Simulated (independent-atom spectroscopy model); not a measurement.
## Pr₄In₅Cu₁₉: ion backscattering

Material: Pr₄In₅Cu₁₉, density 8.31 g/cm³ (from a DFT-relaxed cell). Calculated for a thin film: kinematic factor at the mean atomic weight, Rutherford cross section in the laboratory frame with L'Ecuyer screening, area = atoms × cross section. Energy loss, isotope splitting and nuclear resonances are left out, resolution is ideal, and atoms about as light as the ion give no peak.

Input settings:

```yaml
task: "rbs"
elements: ["Pr", "In", "Cu"]
counts: [4, 5, 19]
density: 8.31   # g/cm^3
ion: "He"
ion_energy: 2.3   # MeV
scattering_angle: 120   # deg
```

Conditions: 2.3 MeV ⁴He ions, scattering angle 120°.

```tsv
energy (keV)	assignment	relative intensity	kinematic factor	cross section (b/sr)
1903	Cu	100.0	0.8276	1.45
2072	In	75.1	0.9007	4.14
2112	Pr	86.9	0.9183	6.00
```

Question: How do the shares of the listed intensity compare with the atomic fractions?

Answer: Cu: 38.2 % of the intensity, 67.9 % of the atoms; Pr: 33.2 % of the intensity, 14.3 % of the atoms; In: 28.7 % of the intensity, 17.9 % of the atoms. The Rutherford cross section grows roughly as Z².
